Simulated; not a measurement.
Mn$_{3}$Si:
```xyz
4
Lattice="0.0000 2.8222 2.8222 2.8222 0.0000 2.8222 2.8222 2.8222 0.0000" Properties=species:S:1:pos:R:3 pbc="T T T"
Mn     1.4111     1.4111     1.4111
Mn     4.2333     4.2333     4.2333
Mn     2.8222     2.8222     2.8222
Si     0.0000     0.0000     0.0000
```
The run is spin-polarised; directions of the spins, atom by atom: ↓ ↓ ↑ 0.

Relaxed with r²SCAN.

Give the Bader charges and basin volumes of the independent atoms, DFT-r²SCAN with PAW potentials.



| atom | Bader charge (e) | Bader volume (Å³) |
|---|---|---|
| Mn1 | -0.04 | 11.1 |
| Mn3 | +0.47 | 9.8 |
| Si4 | -0.38 | 13.0 |

Space group Fm-3m. The first step of the workflow began from a Materials Project structure, measured or hypothetical; the Crystallography Open Database files this formula in space group No. 225, but the cells were not matched. Its standing as an ambient phase is unchecked. Symmetry was held in the r²SCAN relaxation, as lowered by the spin order; whether a distortion lowers the energy is not shown. Magnetic state: ferrimagnetic, chosen from 3 collinear starts compared on coarse meshes (ties went to the first, and starts can fall back to one state), not a proven ground state. Other orbital occupations within this spin state were not tried.

Potentials: the later of the program's two PAW sets.
